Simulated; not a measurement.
Values for one crystal, relaxed and computed with plane-wave PAW PBEsol; other levels are named.

```yaml
volume_per_atom: 10.67 Å³
band_gap: 0.13 eV (indirect)
smallest_direct_gap_on_the_standard_path: 0.19 eV
debye_temperature_from_the_elastic_constants: 727 K
hill_bulk_and_shear_moduli: 239 and 153 GPa
Bulk modulus (Birch–Murnaghan fit): 238 GPa
zone_centre_stability: no imaginary mode at Γ
```

Task: Pick the material that matches.
A. FeSi, P2_13 (Fe on 4a, Si on 4a)
B. CdSiP2, chalcopyrite
C. SiO2, Pbcn (Si on 4c, O on 8d)
D. HfSO, P2_13 (Hf on 4a, S on 4a, O on 4a)

Result: A, FeSi, P2_13 (Fe on 4a, Si on 4a)

Symmetry was held in the PBEsol relaxation. The workflow began spin-polarised and lost its moments.

Potentials: the later of the program's two PAW sets.
